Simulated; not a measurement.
Polymorphs of Ge, each relaxed with r²SCAN (plane waves, PAW):

A: I4_132, a = b = c = 6.776 Å, α = β = γ = 90.00°

B: Fd-3m (hypothetical, not diamond: atoms on a pyrochlore lattice of corner-sharing tetrahedra, 16 per cubic cell), a = b = c = 7.497 Å, α = β = γ = 90.00°

C: P6_3/mmc, a = b = 3.996 Å, c = 6.599 Å, α = β = 90.00°, γ = 120.00°

D: P6_3/mmc, a = b = 4.0035 Å, c = 13.1454 Å, α = β = 90.00°, γ = 120.00°

E: I4/mmm, a = b = 6.9472 Å, c = 4.0104 Å, α = β = γ = 90.00°

F: P4_32_12, a = b = 5.951 Å, c = 7.082 Å, α = β = γ = 90.00°

Task: Rank these by energy per atom at 0 K (lowest first), as r²SCAN gives it.

Result: D (+0 meV/atom), C (+9 meV/atom), E (+93 meV/atom), F (+171 meV/atom), B (+712 meV/atom), A (+1023 meV/atom)

Task: Give each one's gap.

Result: A no gap; B no gap; C 0.09 eV; D 0.27 eV; E no gap; F 0.71 eV.

Typed or built starts, not in the databases checked: A; E. Not the usual ambient phase: A; B; C; D; E; F. All cells were relaxed under the symmetry of their starts (and spin orders); stability against distortions was not tested throughout. B is a saddle point, with three imaginary modes at Γ (17i cm⁻¹), so it can lower its energy by distorting. Scalar-relativistic: spin–orbit coupling is off unless named, which matters more the heavier the elements.

Energies hold the estimated change up to a 700 eV cutoff; steps of a few meV lie near the error of the meshes.

Potentials: the later of the program's two PAW sets.
